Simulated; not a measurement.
**Relaxation: TlPd**

input.yaml:

```yaml
crystal:
  lattice:
    - [3.190685, 0.0, 0.0]
    - [0.0, 3.190685, 0.0]
    - [0.0, 0.0, 3.826588]
  atoms:
    - { symbol: Tl, position: [0.0, 0.0, 0.0] }
    - { symbol: Pd, position: [0.5, 0.5, 0.5] }
  symmetry: { tolerance: 0.0003 }
kpoints:
  mp_grid: { grid: [11, 11, 9], shift: [0, 0, 0] }
magnetization:
  spin_polarized: false
scf:
  occupations: { method: fermi_dirac, width: 0.0348 }
  lower_state_search: "off"
hamiltonian:
  pseudopotentials: { kind: paw }
  xc: r2scan
basis:
  ecutwfc: 500
  fft_grid_basis: typed
relax:
  max_steps: 60
  cell: { p_target: 0.0 }
  f_tol: 0.03
output:
  forces: true
  stress: true
  eigenvalues: true
  bader: true
  populations: true
  elf: true
  write_potential: true
  volumetric_format: npy
  dos:
    e_range: [-12, 8]
    de: 0.05
    projected: { site_lists: { Pd: [Pd], Tl: [Tl] } }
  write_density: true
checkpoint:
  read: saved_state
```

The command:

```bash
dft run input.yaml --threads 2 --pin off --max-ram 2560MiB --backend cpu --events-out ev --progress --plain --runs-dir out
```

Origin of the cell: a known structure type with other elements, at an estimated volume, so it need not be a known compound.

The saved state is a converged single point of the same cell.

Steps («new basis» is an SCF on plane waves selected anew at the same cell):

```json
{"step": "1", "ΔF (meV/atom)": "0.0", "max force component (eV/Å)": "0.000", "P (GPa)": "-1.72", "volume (Å³)": "38.96", "SCF iterations": "6", "step was": "accepted"}
{"step": "2", "ΔF (meV/atom)": "-14.2", "max force component (eV/Å)": "0.000", "P (GPa)": "1.87", "volume (Å³)": "37.53", "SCF iterations": "8", "step was": "accepted"}
{"step": "3", "ΔF (meV/atom)": "-26.1", "max force component (eV/Å)": "0.000", "P (GPa)": "0.54", "volume (Å³)": "37.95", "SCF iterations": "8", "step was": "accepted"}
{"step": "4", "ΔF (meV/atom)": "-24.1", "max force component (eV/Å)": "0.000", "P (GPa)": "0.68", "volume (Å³)": "37.90", "SCF iterations": "8", "step was": "rejected"}
{"step": "5", "ΔF (meV/atom)": "-27.4", "max force component (eV/Å)": "0.000", "P (GPa)": "-0.11", "volume (Å³)": "38.18", "SCF iterations": "11", "step was": "accepted"}
{"step": "6", "ΔF (meV/atom)": "-27.7", "max force component (eV/Å)": "0.000", "P (GPa)": "-0.05", "volume (Å³)": "38.15", "SCF iterations": "6", "step was": "accepted"}
{"step": "7", "ΔF (meV/atom)": "-27.7", "max force component (eV/Å)": "0.000", "P (GPa)": "-0.01", "volume (Å³)": "38.14", "SCF iterations": "5", "step was": "accepted"}
{"step": "8", "ΔF (meV/atom)": "-28.1", "max force component (eV/Å)": "0.000", "P (GPa)": "-0.01", "volume (Å³)": "38.14", "SCF iterations": "7", "step was": "new basis"}
{"step": "9", "ΔF (meV/atom)": "-28.1", "max force component (eV/Å)": "0.000", "P (GPa)": "0.00", "volume (Å³)": "38.13", "SCF iterations": "5", "step was": "accepted"}
{"step": "10", "ΔF (meV/atom)": "-28.1", "max force component (eV/Å)": "0.000", "P (GPa)": "0.00", "volume (Å³)": "38.13", "SCF iterations": "5", "step was": "new basis"}
```

Before:

Space group P4/mmm (No. 123); the run's cell has a = 3.191 Å, b = 3.191 Å, c = 3.827 Å, α = 90.00°, β = 90.00°, γ = 90.00°. Shortest distances: Pd–Tl 2.96 Å, Tl–Tl 3.19 Å, Pd–Pd 3.19 Å.

After:

Space group P4/mmm (No. 123); the run's cell has a = 3.344 Å, b = 3.344 Å, c = 3.410 Å, α = 90.00°, β = 90.00°, γ = 90.00°. Shortest distances: Pd–Tl 2.92 Å, Tl–Tl 3.34 Å, Pd–Pd 3.34 Å.

```
CELL_PARAMETERS angstrom
3.34388 0.00000 0.00000
0.00000 3.34388 0.00000
0.00000 0.00000 3.41027
ATOMIC_POSITIONS crystal
Tl 0.00000 0.00000 0.00000
Pd 0.50000 0.50000 0.50000
```

- Free energy lowered by: 28.1 meV/atom
- Volume change: -2.12 %
- Final pressure: 0.00 GPa
- Relaxation steps listed: 10
- Formation energy (elements under the same functional, gases as molecules, uncorrected): -0.147 eV/atom

Caveats: no moments, though an odd count or open d shells may carry them; no spin-orbit coupling, though heavy elements are present; the relaxation held the start's symmetry, so the end may be a saddle point.

The run took 52 s on 2 threads of Arm Neoverse V2 (shared host), peak memory 0.48 GiB, from a saved density.
